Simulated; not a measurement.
The relaxed structure here is a generated cell of TiB2: the first start was made by placing the elements on the sites of a structure type, and the end was not matched to a known phase here, so it may be hypothetical. Known forms of TiB2 include space group No. 191.

One stationary structure of TiB2. Level of theory: r2SCAN (plane waves to 500 eV, PAW, scalar-relativistic).

```xyz
9
Lattice="4.2297 0.0000 0.0000 -2.1149 3.6631 0.0000 0.0000 0.0000 5.9322" Properties=species:S:1:pos:R:3 pbc="T T T"
Ti     2.1149     0.0000     0.0000
Ti     1.0574     1.8315     1.9774
Ti    -1.0574     1.8315     3.9548
B      0.0000     1.5170     0.0000
B      2.9160     0.7585     1.9774
B      0.8011     2.9045     3.9548
B      2.1149     2.1460     0.0000
B     -0.8011     2.9045     1.9774
B      1.3138     0.7585     3.9548
```

Determine the symmetry and give the standard cell with its independent sites.

Space group P6₂22 (No. 180); a = b = 4.230 Å, c = 5.932 Å, α = β = 90.00°, γ = 120.00°

```
atom  site  symmetry       x       y       z
----  ----  --------  ------  ------  ------
Ti      3c       222  0.5000  0.0000  0.0000
B       6i       ..2  0.2071  0.4141  0.0000
```

This is the AFLOW prototype AB2_hP9_180_d_j (C40, as in CrSi2).

Give the shortest distances between elements (the closest pairs, up to four, under 3.6 Å).

B–Ti 2.15 Å; B–B 2.21 Å; Ti–Ti 2.90 Å.

The volume per atom comes out as 10.21 Å³ and the density comes out as 3.77 g/cm³. The band gap is no gap (metallic) and the density of states at the Fermi level is about 0.45 states/eV/atom (0.05 eV Fermi–Dirac broadening, 13×13×8 k-mesh).

The run was done without spin polarisation, so magnetic states were not tested.

The run could not lose the symmetry of its start, so the end can be a saddle point.
